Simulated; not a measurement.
Be2C (fluorite or antifluorite type, Fm-3m), plane-wave PAW r²SCAN. The conduction-band minimum lies at X, with 3 equivalent valleys. Second derivatives d²E/dk² of the lowest band at one valley (eV·Å²), along Cartesian directions:

```csv
direction,d²E/dk²
[100],11.63
[010],33.45
[001],33.45
[110],22.54
[101],22.54
[011],33.43
```

### Question
Find the principal effective masses, the density-of-states mass and the conductivity mass.

### Answer
Off-diagonal terms follow from H_xy = H[110] − (H_xx + H_yy)/2, and m*/mₑ = 7.620 eV·Å² over each eigenvalue: 0.23, 0.23, 0.66. One valley's DOS mass (m₁m₂m₃)^(1/3) = 0.32, conductivity mass 3/(Σ 1/mᵢ) = 0.29 mₑ.

### Question
What effective density of states Nc follows at 300 K for parabolic valleys?

### Answer
Nc = 2.509e19 × 3 × (0.32)^(3/2) ≈ 1.4e19 cm⁻³.

### Question
With the computed static dielectric constant 14.5 (mean of the diagonal), estimate a hydrogenic donor's binding energy and radius.

### Answer
E = 13.606 eV × 0.29/14.5² ≈ 19 meV; a = 0.529 Å × ε/m* ≈ 26 Å. Semilocal masses tend to be too small where the gap is.

Symmetry was held in the r²SCAN relaxation; phonons on a q-mesh show no instability.

Potentials: the later of the program's two PAW sets.
